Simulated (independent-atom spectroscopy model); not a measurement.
Calculated for a thin film: kinematic factor at the mean atomic weight, Rutherford cross section in the laboratory frame with L'Ecuyer screening, area = atoms × cross section. Energy loss, isotope splitting and nuclear resonances are left out, resolution is ideal, and atoms about as light as the ion give no peak. Conditions: 2 MeV ⁴He ions, scattering angle 160°.

**Question.** Which composition gives this spectrum?

| energy (keV) | relative intensity |
| --- | --- |
| 521 | 0.21 |
| 1770 | 100.0 |
| 1788 | 69.4 |

In this model the signal per atom, relative to the largest, is 0.00898 for the peak at 521, 0.865 for the peak at 1770, 1.00 for the peak at 1788.

A. LaCI
B. La₁₀C₄I₁₅
C. La₃CI₅
D. La₄C₂I₅

**Answer.** C. Assignments: 521 C, 1770 I, 1788 La. Intensity over signal per atom gives C 0.21/0.00898 ≈ 23, I 100.0/0.865 ≈ 120, La 69.4/1.00 ≈ 69, in the ratio 1 : 5 : 3.
